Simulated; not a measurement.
La$_{5}$Si$_{3}$:
```cif
data_La10Si6
_chemical_formula_sum 'La10 Si6'
_space_group_name_H-M_alt 'P 1'
_space_group_IT_number 1
_cell_length_a 9.02909
_cell_length_b 9.02909
_cell_length_c 9.02909
_cell_angle_alpha 127.146
_cell_angle_beta 127.146
_cell_angle_gamma 78.013
loop_
_space_group_symop_operation_xyz
  'x, y, z'
loop_
_atom_site_label
_atom_site_type_symbol
_atom_site_fract_x
_atom_site_fract_y
_atom_site_fract_z
_atom_site_occupancy
La1 La 0.03168 0.17407 0.50000 1
La2 La 0.96832 0.82593 0.50000 1
La3 La 0.17407 0.67407 0.14239 1
La4 La 0.82593 0.32593 0.85761 1
La5 La 0.67407 0.53168 0.50000 1
La6 La 0.32593 0.46832 0.50000 1
La7 La 0.53168 0.03168 0.85761 1
La8 La 0.46832 0.96832 0.14239 1
La9 La 0.50000 0.50000 0.00000 1
La10 La 0.00000 0.00000 0.00000 1
Si1 Si 0.11114 0.61114 0.72228 1
Si2 Si 0.88886 0.38886 0.27772 1
Si3 Si 0.61114 0.88886 0.50000 1
Si4 Si 0.38886 0.11114 0.50000 1
Si5 Si 0.75000 0.75000 0.00000 1
Si6 Si 0.25000 0.25000 0.00000 1
```
The run started spin-polarised and ended ferromagnetic, with a net moment of 1.9 μB per cell.

Relaxed with r²SCAN.

Which orbitals make up the states near the Fermi level at the r²SCAN level (PAW)?

Within 0.5 eV of the Fermi level: La 5d 77 %, La 4f 8 %, Si 3p 8 %. Projections are on Löwdin-orthogonalised atomic valence shells; empty p or d shells of many metals are not among them.

Tabulate the density of states.

States/eV per cell of 16 atoms, in 0.25 eV bins, energy from the Fermi level.

```
E (eV)  total  La 5d  La 4f  Si 3p
------  -----  -----  -----  -----
-7.85    0.00   0.00   0.00   0.00
-7.60    0.00   0.00   0.00   0.00
-7.35    1.85   0.41   0.02   0.01
-7.10   11.91   2.63   0.10   0.03
-6.85    2.24   0.51   0.02   0.00
-6.60    0.00   0.00   0.00   0.00
-6.35   10.32   2.37   0.13   0.83
-6.10    5.69   1.22   0.09   0.48
-5.85    0.00   0.00   0.00   0.00
-5.60    0.00   0.00   0.00   0.00
-5.35    0.00   0.00   0.00   0.00
-5.10    0.00   0.00   0.00   0.00
-4.85    0.00   0.00   0.00   0.00
-4.60    0.00   0.00   0.00   0.00
-4.35    0.00   0.00   0.00   0.00
-4.10    0.00   0.00   0.00   0.00
-3.85    0.00   0.00   0.00   0.00
-3.60    0.00   0.00   0.00   0.00
-3.35    1.09   0.27   0.01   0.50
-3.10   10.37   3.12   0.11   4.82
-2.85   13.48   3.90   0.16   6.44
-2.60   11.39   3.83   0.17   5.43
-2.35   13.07   4.77   0.27   6.48
-2.10   13.14   5.71   0.28   5.96
-1.85   16.79   6.94   0.45   7.95
-1.60   15.04   5.87   0.54   7.43
-1.35   19.35   8.17   0.79   8.87
-1.10   10.91   4.38   0.45   5.12
-0.85    7.08   4.09   0.30   1.71
-0.60   14.73  10.49   0.69   2.10
-0.35   11.82   9.20   0.66   1.09
-0.10   10.69   8.42   0.69   0.84
0.15    13.97  10.75   1.19   1.00
0.40    16.42  12.20   1.66   1.10
0.65    15.16  10.76   1.95   0.98
0.90    17.01  10.69   3.41   1.23
1.15    20.07  11.39   5.64   1.25
1.40    21.91   9.44   9.79   1.05
1.65    33.69   8.97  21.58   1.23
1.90    56.63   7.21  46.07   1.02
```

Space group I4/mcm. The workflow started from a Materials Project entry (that database holds measured and hypothetical structures alike); the Crystallography Open Database files this formula in space group No. 140, but the cells were not matched. Its standing as an ambient phase is unchecked. Symmetry was held in the r²SCAN relaxation; whether a distortion lowers the energy is not shown. The final state is ferromagnetic, chosen from 3 collinear starts compared on coarse meshes (ties went to the first, and starts can fall back to one state), not a proven ground state. Other orbital occupations within this spin state were not tried. Scalar-relativistic: spin–orbit coupling is off unless named, which matters more the heavier the elements.

Potentials: the later of the program's two PAW sets.
